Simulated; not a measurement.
**How far is this NbTe2Mo3 from the hull?**

The calculation used DFT PBE, scalar-relativistic, plane waves, PAW. All cells share a 420 eV cutoff and Γ-centred k meshes spaced about 0.3 Å⁻¹ or finer (0.25 for metals, 2π included). No spin polarisation.

The zero of energy is the elements' standard structures at the same level; no fitted shifts are applied.

These are static total energies at zero pressure. No dispersion correction is applied, so the spacing and binding between layers, chains or molecules are poorly described (NbTe2 C2/m). These runs have no spin–orbit coupling, which can matter for Te. The reference form of Te is held partly by dispersion forces, which this level lacks.

The competitors are the elements and 10 reference phases of this chemical system (from databases or known types, among them Nb2Te3, Nb3Te, Nb3Te4, Nb5Te4, NbTe, NbTe2, NbTe4, Te2Mo), relaxed at the same level; other known phases may be missing.

The candidate was reached from: a cell proposed by chemical analogy.

```cif
data_structure
_symmetry_space_group_name_H-M 'P 1'
_symmetry_Int_Tables_number 1
_cell_length_a 3.3119
_cell_length_b 3.3119
_cell_length_c 11.4474
_cell_angle_alpha 90.000
_cell_angle_beta 90.000
_cell_angle_gamma 90.000
_cell_volume 125.56
loop_
_atom_site_label
_atom_site_type_symbol
_atom_site_fract_x
_atom_site_fract_y
_atom_site_fract_z
_atom_site_occupancy
Nb1 Nb 0.00000 0.00000 0.43226 1
Te1 Te 0.50000 0.50000 0.84010 1
Te2 Te 0.00000 0.00000 0.15988 1
Mo1 Mo 0.50000 0.50000 0.57099 1
Mo2 Mo 0.50000 0.50000 0.29903 1
Mo3 Mo 0.00000 0.00000 0.69774 1
```

The lowest competing mixture at this composition:

```json
{"phase": "Mo", "space group": "-", "source": "element", "share of atoms": "0.5000", "ΔE_f (eV/atom)": "0.000"}
{"phase": "NbTe2", "space group": "C2/m (No. 12)", "source": "COD", "share of atoms": "0.5000", "ΔE_f (eV/atom)": "-0.462"}
```

Q: What are the hull's energy here, the candidate's formation energy and its margin?

A: The hull lies at -0.231 eV/atom, the weighted sum of the last column. The candidate has -0.053 eV/atom, which is 178 meV/atom above it. The candidate matches no cell in the subsets of the Crystallography Open Database and the Materials Project at hand. It is metastable at best. Phonons aren't part of this comparison.
